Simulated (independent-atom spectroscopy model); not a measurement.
Model calculation of the refractive index n = 1 − δ + i β from Henke atomic scattering factors, independent atoms; the tables cover 30 eV to 30 keV.

The intended calculation: LaSm₃Fe₄O₁₂, density 6.84 g/cm³, photon energy 6403.8 eV.

Q: The run returned δ = 2.750e-02 and β = 2.044e-03. What was wrong with the input?

A: The density was typed in kg/m³, 1000 times too large, and δ and β scale with it. The sound input gives δ = 2.750e-05 and β = 2.044e-06. The typed input was:

```yaml
formula: LaSm3Fe4O12
density: 6840   # g/cm3
photon_energy: 6403.8   # eV
```
